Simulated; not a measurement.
Input and command of a calculation (plane waves; scalar-relativistic PAW potentials unless the input names others):

```yaml
crystal:
  lattice:
    - [-4.2672397382, 4.2672397382, 3.727480108]
    - [4.2672397382, -4.2672397382, 3.727480108]
    - [4.2672397382, 4.2672397382, -3.727480108]
  atoms:
    - { symbol: Xx, position: [0.5113859054, 0.7268908143, 0.5] }
    - { symbol: Zn, position: [0.7268908143, 0.2268908143, 0.215504909] }
    - { symbol: Zn, position: [0.2268908143, 0.0113859054, 0.5] }
    - { symbol: Zn, position: [0.0113859054, 0.5113859054, 0.784495091] }
    - { symbol: Tl, position: [0.2361442212, 0.2361442212, 0.0] }
    - { symbol: Tl, position: [0.7361442212, 0.7361442212, 0.0] }
    - { symbol: Sb, position: [0.858463175, 0.664272884, 0.5] }
    - { symbol: Sb, position: [0.358463175, 0.858463175, 0.1941902909] }
    - { symbol: Sb, position: [0.664272884, 0.164272884, 0.8058097091] }
    - { symbol: Sb, position: [0.164272884, 0.358463175, 0.5] }
basis:
  ecutwfc: 420
kpoints:
  mp_grid: { grid: [8, 8, 8] }
hamiltonian:
  xc: pbe
scf:
  occupations: { method: gaussian, width: 0.1 }
  max_iter: 80
output:
  forces: true
  eigenvalues: true
  stress: true
```

```bash
dft run input.yaml --threads 1 --pin off --max-ram 2560MiB --backend cpu --events-out ev --progress --plain --runs-dir out
```

Question: What is wrong with this input?

Answer: The program refuses it, because of an unknown element (crystal.atoms[0].symbol: "Zn" → "Xx"). With the sound run's settings it is accepted.

Abridged log:
```
Error: YAML parse error: error: line 7 column 17: `Xx` is not an element symbol (H … Og, case-exact)
 --> <input>:7:17
  |
5 |     - [4.2672397382, 4.2672397382, -3.727480108]
6 |   atoms:
7 |     - { symbol: Xx, position: [0.5113859054, 0.7268908143, 0.5] }
  |                 ^ `Xx` is not an element symbol (H … Og, case-exact)
8 |     - { symbol: Zn, position: [0.7268908143, 0.2268908143, 0.215504909] }
9 |     - { symbol: Zn, position: [0.2268908143, 0.0113859054, 0.5] }
  |
```